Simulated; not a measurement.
**Mn3Cu and its competing phases**

Level of theory: DFT PBE, scalar-relativistic, plane waves, PAW. All cells share a 420 eV cutoff and Γ-centred k meshes spaced at most about 0.3 Å⁻¹ (about 0.25 or finer for metals, 2π included). Spin is collinear.

The zero of energy is the elements' standard structures at the same level; no fitted shifts are applied.

These are static total energies at zero pressure. The magnetic state reached may not be the lowest.

The competitors are the elements and 3 reference phases of this chemical system (from databases or known types: Mn4Cu, MnCu, MnCu3), relaxed at the same level; other known phases may be missing.

The candidate was reached from: Cu/Mn ordered on a cell of I.

```xyz
4
Lattice="3.6429 0.0000 0.0000 0.0000 3.6429 0.0000 0.0000 0.0000 3.6033" Properties=species:S:1:pos:R:3 pbc="T T T"
Mn    0.0000    1.8214    1.8016
Mn    1.8214    0.0000    1.8016
Cu    1.8214    1.8214    0.0000
Mn    0.0000    0.0000    0.0000
```

Task: Where does it stand against these competitors?

Result: Not stable. Its formation energy is 0.145 eV/atom. The lowest competing mixture at this composition is this:

```csv
phase,space group,source,share of atoms,ΔE_f (eV/atom)
Mn,-,element,0.7500,0.000
Cu,-,element,0.2500,-0.0001
```

The lowest database cell of Cu (-0.0001) lies slightly below the reference, hence the non-zero entry.

The mixture lies at 0.000 eV/atom, and the candidate lies 145 meV/atom above it. The candidate matches no cell in the subsets of the Crystallography Open Database and the Materials Project at hand. It is metastable at best. Whether it is a true minimum wasn't tested by phonons. It carries opposed, unequal moments (Mn +2.2, Mn -2.7 μB) on the magnetic atoms, averaged by element; signs in the order of the file + + 0 −; they strain the cell slightly, which at a looser tolerance has Pm-3m.
